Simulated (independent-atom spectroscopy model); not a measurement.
Line intensities are computed for a thin foil, without absorption or detector efficiency. Only a fixed set of main lines is modelled (Kα, Kβ; from Sc Lℓ, Lη, Lα, Lβ1-4,6,15, Lγ1-3; from Gd Mα and Mβ, which are rough), and Siegbahn partners within 80 eV are merged at their weighted mean. Lines under 0.5 % are left out. Conditions: 80 keV beam, spectrum up to 20 keV.

Q: Every element of the compound shows at least one peak. Which elements are present, and in what ratio?

| energy (keV) | relative intensity |
| --- | --- |
| 0.446 | 4.8 |
| 0.454 | 1.6 |
| 0.511 | 19.0 |
| 0.518 | 6.6 |
| 0.525 | 100.0 |
| 0.590 | 1.7 |
| 1.254 | 72.4 |
| 4.950 | 43.7 |
| 5.427 | 5.8 |

In this model the signal per atom, relative to the largest, is 1.00 for the peak at 4.950, 0.573 for the peak at 0.525, 0.830 for the peak at 1.254.

A: Mg₂VO₄. Assignments: 0.446 V Lℓ, 0.454 V Lη, 0.511 V Lα1,2, 0.518 V Lβ1, 0.525 O Kα1,2, 0.590 V Lβ3,4, 1.254 Mg Kα1,2, 4.950 V Kα1,2, 5.427 V Kβ1,3. Intensity over signal per atom gives V 43.7/1.00 ≈ 44, O 100.0/0.573 ≈ 170, Mg 72.4/0.830 ≈ 87, in the ratio 1 : 4 : 2.
